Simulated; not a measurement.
Put TlCuO2 in P4/mmm (No. 123): Tl on 1d; Cu on 1a; O on 2f. The guess for TlCuO2 was made by a generator: perovskite family, infinite layers (A site Tl; B site Cu; X site O).

The calculation used DFT PBE, scalar-relativistic, plane waves, PAW. Cutoff 420 eV, Γ-centred mesh, Gaussian smearing, collinear spin.

The zero of energy is the elements' standard structures at the same level (O₂ as a molecule); no fitted shifts are applied.

Problem. Give the relaxed lattice parameters and positions.

Solution.

Space group P4/mmm (No. 123). a = 3.971 Å, b = 3.971 Å, c = 3.410 Å, α = 90.00°, β = 90.00°, γ = 90.00°
```csv
atom,site,symmetry,x,y,z
Tl,1d,4/mmm,0.5000,0.5000,0.5000
Cu,1a,4/mmm,0.0000,0.0000,0.0000
O,2f,mmm.,0.5000,0.0000,0.0000
```

Around Tl lie 8 O at 2.62 Å; Cu has 4 O at 1.99 Å; O has 2 Cu at 1.99 Å and 4 Tl at 2.62 Å. Another local minimum with the same sites may exist.

Problem. And its energy and gap?

Solution. The energy over the elements is −0.40 eV/atom, the gap on the 12×12×14 mesh of the 4-atom cell is 0 eV (a metal) and the net moment per atom is 0.00 μB. The moment by site is all under 0.1 μB. Whether it is stable depends on the other phases of the system, which aren't compared here.

The last run used collinear spin and Gaussian smearing of 0.10 eV. These runs have no spin–orbit coupling, which can matter for Tl. In such compounds of Cu a zero gap at this level may well be an artefact, since no Hubbard U is applied. Symmetry constrained the relaxation, so the result can be a saddle point. Site moments count only spheres around the atoms; the net moment includes the space between them.

Wall times with 4 atoms in the input, where recorded: PBE single point, 15 s; PBE cell relaxation, 7.2 min. They ran on one thread of Intel Xeon at 2.5 GHz (Skylake/Cascade Lake). Launch command: `dft run input.yaml --threads 1 --pin off --max-ram 2560MiB --backend cpu --events-out ev --progress --plain --runs-dir out`. This isn't a like-for-like benchmark. The hosts were shared, so the times are rough. The program was a development build.
